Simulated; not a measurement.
SrSnO$_{3}$:
```
SrSnO3
1.0
    4.10677     0.00000     0.00000
    0.00000     4.10677     0.00000
    0.00000     0.00000     4.10677
Sr Sn O
1 1 3
Direct
  0.50000   0.50000   0.50000
  0.00000   0.00000   0.00000
  0.50000   0.00000   0.00000
  0.00000   0.50000   0.00000
  0.00000   0.00000   0.50000
```

x, y and z are the axes in which the lattice vectors are written.

### Question
Give the high-frequency dielectric tensor and the Born effective charge tensors of the independent atoms from DFPT, PBE (plane waves, PAW).

### Answer

ε∞:
```
4.43  0.00  0.00
0.00  4.43  0.00
0.00  0.00  4.43
```
Z* of atom 1 (Sr), rows: field, columns: displacement, in e:
```
2.58  0.00  0.00
0.00  2.58  0.00
0.00  0.00  2.58
```
Z* of atom 2 (Sn), rows: field, columns: displacement, in e:
```
4.32  0.00  0.00
0.00  4.32  0.00
0.00  0.00  4.32
```
Z* of atom 3 (O), rows: field, columns: displacement, in e:
```
-3.43   0.00   0.00
 0.00  -1.74   0.00
 0.00   0.00  -1.74
```

Static charges for comparison (Bader): Sr1 +1.61, Sn2 +2.48, O3 -1.36 e. Born charges measure polarisation by displacement and can exceed these by far.

Space group Pm-3m (cubic perovskite). The first step of the workflow began from a Materials Project structure, measured or hypothetical; the Crystallography Open Database files this formula in space group No. 221, but the cells were not matched. Whether it is the stable phase at ambient conditions was not checked. The cell was relaxed with PBE under the symmetry of its start. At this level the phase is dynamically unstable (imaginary phonons). Spin–orbit coupling is left out wherever it is not named.

Potentials: the later of the program's two PAW sets.
